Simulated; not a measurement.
MgRh (CsCl type, space group No. 221) at seven volumes, plane-wave PAW PBE, scaled uniformly. One row is withheld.

```json
[
 {"V (Å³/atom)": "13.850", "P (GPa)": "13.48"},
 {"V (Å³/atom)": "14.306", "P (GPa)": "8.22"},
 {"V (Å³/atom)": "14.763", "P (GPa)": "3.77"},
 {"V (Å³/atom)": "15.220", "P (GPa)": "0.00"},
 {"V (Å³/atom)": "15.676", "P (GPa)": "?"},
 {"V (Å³/atom)": "16.133", "P (GPa)": "-5.90"},
 {"V (Å³/atom)": "16.589", "P (GPa)": "-8.20"}
]
```

Problem. Fit the shown pressures and predict the withheld one.

Solution. P = (3/2)B₀(x^(7/2) − x^(5/2))[1 + (3/4)(B′ − 4)(x − 1)] with x = (V₀/V)^(2/3). Least squares on the six rows gives V₀ = 15.220 Å³/atom, B₀ = 115 GPa, B′ = 4.50. At V = 15.676, x = 0.9805 and P = -3.18 GPa. The run itself gave -3.19 GPa.

Space group Pm-3m (CsCl type). The workflow started from an entry of the Crystallography Open Database (COD). Whether it is the stable phase at ambient conditions was not checked. The PBE relaxation kept the symmetry of its start; its stability against distortions is not shown here. The run is not spin-polarised.

Potentials: the later of the program's two PAW sets.
